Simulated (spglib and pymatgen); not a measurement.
Simulated powder pattern, Cu Kα1, λ = 1.54056 Å (kinematic, ideal powder, no thermal factors, no anomalous dispersion; the 14 strongest lines at most, above 1 %, up to 2θ = 90°):

```csv
2θ (°),I/Imax (%)
33.03,100
35.77,62
37.70,94
49.48,34
59.00,61
65.54,55
69.30,9.0
70.95,43
72.17,15
75.78,2.1
80.51,7.3
85.18,2.4
```

### Question
To which candidate does the pattern belong?
(A) YN, Fm-3m (No. 225), a = b = c = 4.8967 Å, α = β = γ = 90.00°
(B) AlCo, Pm-3m (No. 221), a = b = c = 2.8194 Å, α = β = γ = 90.00°
(C) AlAs, F-43m (No. 216), a = b = c = 5.6758 Å, α = β = γ = 90.00°
(D) AlN, P6₃mc (No. 186), a = b = 3.1286 Å, c = 5.0170 Å, α = β = 90.00°, γ = 120.00°

### Answer
D, AlN, P6₃mc (No. 186), a = b = 3.1286 Å, c = 5.0170 Å, α = β = 90.00°, γ = 120.00°

Other candidates: AlCo, DFT-relaxed, Materials Project mp-284; AlAs, DFT-relaxed, Materials Project mp-2172; YN, DFT-relaxed, Materials Project mp-2114.

Structure: Materials Project mp-661, relaxed with DFT. By spglib and pymatgen, symprec 0.01 Å.
